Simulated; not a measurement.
The relaxed structure here is a generated cell of Ir: the first start was made by a random draw of sites in a space group, and the end was not matched to a known phase here, so it may be hypothetical. Known forms of Ir include space group No. 225.

One stationary structure of Ir. Space group I4/mmm (No. 139). The numbers are results of PBEsol (plane waves to 420 eV, PAW, scalar-relativistic), not measurements.

```xyz
2
Lattice="1.9077 -1.9074 0.0000 1.9077 1.9074 0.0000 -1.9029 0.0000 4.2627" Properties=species:S:1:pos:R:3 pbc="T T T"
Ir     2.8616     0.0000     0.9085
Ir    -0.9491     0.0000     3.3543
```

* **Volume per atom**: 15.51 Å³
* **Band gap**: no gap (metallic)
* **Density of states at the Fermi level**: about 0.93 states/eV/atom (0.05 eV Fermi–Dirac broadening, 18×18×11 k-mesh)
* **Shortest distances**: Ir–Ir 2.45 Å
* **k-mesh**: 18×18×11

No spin polarisation in the result.

The run could not lose the symmetry of its start: the end is stationary, and may be a saddle point rather than a minimum.

It was reached from a disturbed copy of a Pm-3m (No. 221) cell (AFLOW prototype A_cP1_221_a (A_h)), against which it lies -0.67 eV/atom.
